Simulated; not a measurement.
SiO₂:
```
CELL_PARAMETERS angstrom
      2.82133     0.00000     0.00000
      0.00000     2.82133     0.00000
      0.00000     0.00000     8.60539
ATOMIC_POSITIONS crystal
  Si 0.00000 0.00000 0.00000
  Si 0.50000 0.50000 0.50000
  O  0.00000 0.50000 0.09925
  O  0.00000 0.50000 0.59925
  O  0.50000 0.00000 0.40075
  O  0.50000 0.00000 0.90075
```

Relaxed with PBEsol. The unnamed program at the PBEsol level (PAW) gives a gap of 5.04 eV.

Question: What gap does HSE06 give on the same cell (PAW)?

Answer: 7.04 eV, 2.01 eV more. The hybrid was solved on a coarser mesh and at special points; its gap is the smallest among all of these.

```csv
k,v1 PBEsol,c1 PBEsol,v1 HSE06,c1 HSE06
Γ,-0.31,5.04,-0.34,7.04
Z,-0.33,5.67,?,?
M,-0.68,7.23,?,?
A,-0.68,7.73,-0.74,9.81
R,-0.22,8.18,?,?
X,-0.22,8.15,?,?
```

Question: Top valence (v1) and lowest conduction level (c1) in eV from each method's valence maximum (which need not be a listed point): supply the withheld HSE06 values.

Answer: 
- Z, v1 HSE06: -0.35
- Z, c1 HSE06: 7.72
- R, v1 HSE06: -0.27
- R, c1 HSE06: 10.36
- M, v1 HSE06: -0.74
- M, c1 HSE06: 9.27
- X, v1 HSE06: -0.27
- X, c1 HSE06: 10.34

Cost on shared cores: the PBEsol run (SCF on a 10×10×4 mesh, then bands and DOS) around 30 core-seconds (rough), the HSE06 run (SCF on 6×6×2, then a few points) roughly 90 core-seconds; the tasks are unlike.

Space group P4_2/nmc. A made-up cell: these elements were put on the sites of a structure type; neither database checked (COD, Materials Project) lists it. It is not the phase usual at ambient conditions (space group No. 92, 152, 154). The cell was relaxed with PBEsol under the symmetry of its start; phonons on a q-mesh show no instability.

Potentials: the earlier of the program's two PAW sets. The files were generated under PBE; for other functionals the program regenerates the frozen cores, and for LDA and PBEsol the local potential too.
